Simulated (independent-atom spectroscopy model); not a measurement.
Simulated ion backscattering from a thin film (Rutherford cross sections with L'Ecuyer screening, mean atomic weights, no energy loss or resonances); ideal resolution, and atoms about as light as the ion give no peak. Conditions: 2 MeV ⁴He ions, scattering angle 170°.

**Question.** Which composition gives this spectrum?

| energy (keV) | relative intensity |
| --- | --- |
| 1330 | 8.1 |
| 1726 | 100.0 |

In this model the signal per atom, relative to the largest, is 0.161 for the peak at 1330, 1.00 for the peak at 1726.

A. KAg₂
B. KAg
C. K₃Ag₄
D. K₂Ag

**Answer.** A. Assignments: 1330 K, 1726 Ag. Intensity over signal per atom gives K 8.1/0.161 ≈ 50, Ag 100.0/1.00 ≈ 100, in the ratio 1 : 2.
